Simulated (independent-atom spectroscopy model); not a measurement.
# BAsO₄: microprobe k-ratios

Material: BAsO₄, density 3.682 g/cm³ (from a cell in the Crystallography Open Database). k-ratios are calculated against notional pure-element standards by Monte Carlo with 8000 tracks; absorption is included, secondary fluorescence is not, and H to Be give no line. Absorption of lines under 1 keV comes from tables that are poor there, so their k-ratios are uncertain by tens of per cent; lines near an edge of the matrix are ill-defined too.

Beam 15 keV at normal incidence, take-off angle 40°.

| line | mass share (%) | k-ratio | k / mass fraction | escaping fraction | mean depth (nm) |
| --- | --- | --- | --- | --- | --- |
| B Kα | 7.2 | 0.0130 | 0.18 | 0.04 | 550 |
| As Lα | 50.0 | 0.377 | 0.75 | 0.65 | 500 |
| O Kα | 42.7 | 0.218 | 0.51 | 0.30 | 530 |

Run: 0.62 s of CPU time on 1 thread of Intel(R) Xeon(R) Processor @ 2.60GHz (shared host), peak memory 0.87 GiB. The time includes the standards where they had not yet been cached.
